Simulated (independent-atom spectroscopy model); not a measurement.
X-ray fluorescence of GdTaO₄

Material: GdTaO₄, density 8.825 g/cm³ (from a cell in the Crystallography Open Database). Calculated with the Sherman equation for a thick sample under monochromatic light: primary fluorescence only, ideal detector. Only a fixed set of main lines is modelled (Kα, Kβ; from Sc Lℓ, Lη, Lα, Lβ1-4,6,15, Lγ1-3; from Gd Mα and Mβ, which are rough), and Siegbahn partners within 80 eV are merged at their weighted mean. Lines under 1 keV or 0.3 % are left out.

Conditions: 30 keV photons, incidence 45°, take-off 45° from the surface.

| energy (keV) | assignment | relative intensity | depth (μm) |
| --- | --- | --- | --- |
| 1.709 | Ta Mα1,2 | 1.8 | 0.32 |
| 1.766 | Ta Mβ | 0.56 | 0.29 |
| 5.362 | Gd Lℓ | 1.0 | 2.3 |
| 6.050 | Gd Lη | 0.60 | 3.1 |
| 6.054 | Gd Lα1,2 | 33.9 | 3.1 |
| 6.687 | Gd Lβ4 | 8.8 | 3.9 |
| 6.713 | Gd Lβ1 | 28.4 | 4.0 |
| 6.832 | Gd Lβ3 | 13.3 | 4.1 |
| 6.867 | Gd Lβ6 | 0.44 | 4.2 |
| 7.102 | Gd Lβ2,15 | 8.4 | 4.5 |
| 7.173 | Ta Lℓ | 6.4 | 4.6 |
| 7.790 | Gd Lγ1 | 4.5 | 3.6 |
| 8.098 | Gd Lγ2,3 | 4.4 | 3.3 |
| 8.140 | Ta Lα1,2 | 100.0 | 3.3 |
| 8.428 | Ta Lη | 1.7 | 3.3 |
| 9.213 | Ta Lβ4 | 19.0 | 4.1 |
| 9.316 | Ta Lβ6 | 1.4 | 4.2 |
| 9.343 | Ta Lβ1 | 82.0 | 4.2 |
| 9.488 | Ta Lβ3 | 25.8 | 4.3 |
| 9.651 | Ta Lβ2,15 | 23.7 | 4.5 |
| 10.895 | Ta Lγ1 | 15.5 | 4.3 |
| 11.251 | Ta Lγ2,3 | 10.6 | 4.0 |

The depth is the 1/e sampling depth of each line in this geometry.

Question: How do the shares of the listed intensity compare with the atomic fractions?

Answer: Ta: 73.5 % of the intensity, 16.7 % of the atoms; Gd: 26.5 % of the intensity, 16.7 % of the atoms. Excitation, fluorescence yield and absorption in the matrix differ from line to line. No peak is listed for O (not excited, outside the range or under the cut).
